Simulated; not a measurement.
A starting guess for Te:

```yaml
crystal:
  lattice:
    - [0.00000, 3.41863, 3.41863]
    - [3.41863, 0.00000, 3.41863]
    - [3.41863, 3.41863, 0.00000]
  atoms:
    - { symbol: Te, position: [0.00000, 0.00000, 0.00000] }
    - { symbol: Te, position: [0.25000, 0.25000, 0.25000] }
```

Task: What pressure does plane-wave PAW PBEsol find here?

Result: 3.3 GPa.

Task: Cell and atoms are relaxed under the start's symmetry. What changes?

Result: The volume grows by 10.2 % and the energy changes by -41 meV/atom; space group Fd-3m. Structure at the end of this first relaxation, on a coarse k-mesh:
```yaml
crystal:
  lattice:
    - [0.00000, 3.53101, 3.53101]
    - [3.53101, 0.00000, 3.53101]
    - [3.53101, 3.53101, 0.00000]
  atoms:
    - { symbol: Te, position: [0.00000, 0.00000, 0.00000] }
    - { symbol: Te, position: [0.25000, 0.25000, 0.25000] }
```

The start of the workflow was typed in or built on a structure type; neither database checked (COD, Materials Project) lists it. It is not the phase usual at ambient conditions (space group No. 152). The PBEsol relaxation kept the symmetry of its start; its stability against distortions is not shown here. Spin–orbit coupling is left out wherever it is not named.

Potentials: the earlier of the program's two PAW sets. The files were generated under PBE; for other functionals the program regenerates the frozen cores, and for LDA and PBEsol the local potential too.
